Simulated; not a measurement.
A starting guess for In2SeS:

```xyz
4
Lattice="4.3880 0.0000 0.0000 -2.1940 3.8001 0.0000 0.0000 0.0000 7.1552" Properties=species:S:1:pos:R:3 pbc="T T T"
In     0.0000     0.0000     3.5077
In     0.0000     2.5334     0.0690
Se     0.0000     2.5334     4.4774
S      0.0000     0.0000     0.8757
```

### Question
What pressure and largest force component does DFT-r²SCAN with PAW potentials find here?

### Answer
3.2 GPa and 0.22 eV/Å.

### Question
Cell and atoms are relaxed under the start's symmetry. What changes?

### Answer
The volume grows by 14.2 % and the energy changes by -254 meV/atom; space group P3m1. Structure at the end of this first relaxation, on a coarse k-mesh:
```xyz
4
Lattice="4.0524 0.0000 0.0000 -2.0262 3.5095 0.0000 0.0000 0.0000 9.5800" Properties=species:S:1:pos:R:3 pbc="T T T"
In     0.0000     0.0000     4.2680
In     0.0000     2.3396     0.3316
Se     0.0000     2.3396     5.4924
S      0.0000     0.0000     1.8637
```

The start of the workflow was typed in or built on a structure type; neither database checked (COD, Materials Project) lists it. Whether it is the stable phase at ambient conditions was not checked. Symmetry was held in the r²SCAN relaxation; its stability against distortions is not shown here.

Potentials: the earlier of the program's two PAW sets. The files were generated under PBE; for other functionals the program regenerates the frozen cores, and for LDA and PBEsol the local potential too.
